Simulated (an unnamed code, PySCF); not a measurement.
**What different calculations give for H3FZr (SMILES [F][ZrH3])**

```csv
quantity,value,level,conditions
dipole moment,0.49 D,"PBE/def2-TZVPD, PySCF",[1]
dipole moment,0.64 D,"PBE0/def2-TZVPD, PySCF",[1]
dipole moment,0.52 D,"r2SCAN/def2-TZVPD, PySCF",[1]
highest occupied level,-7.24 eV,"PBE/def2-TZVPD, PySCF",[1]
highest occupied level,-8.60 eV,"PBE0/def2-TZVPD, PySCF",[1]
highest occupied level,-7.58 eV,"r2SCAN/def2-TZVPD, PySCF",[1]
mean static polarisability,51.9 bohr³,"PBE/def2-TZVPD, PySCF",[1]
mean static polarisability,49.5 bohr³,"PBE0/def2-TZVPD, PySCF",[1]
mean static polarisability,50.1 bohr³,"r2SCAN/def2-TZVPD, PySCF",[1]
orbital gap,3.94 eV,"PBE/def2-TZVPD, PySCF",[1]
orbital gap,6.27 eV,"PBE0/def2-TZVPD, PySCF",[1]
orbital gap,4.52 eV,"r2SCAN/def2-TZVPD, PySCF",[1]
atomisation energy,373.0 kcal/mol,"CCSD(T)/CBS(def2-TZVPP,def2-QZVPP) + [CCSDT(Q) - CCSD(T)]/def2-TZVPP, the unnamed code",[2]
```

[1] gas phase, geometry PBE0-D3(BJ)/def2-TZVP. [2] electronic, to ground-state atoms. No spin-orbit coupling.

Each value carries the errors of the level beside it; levels differ from row to row.

The unnamed code is an electronic-structure program.
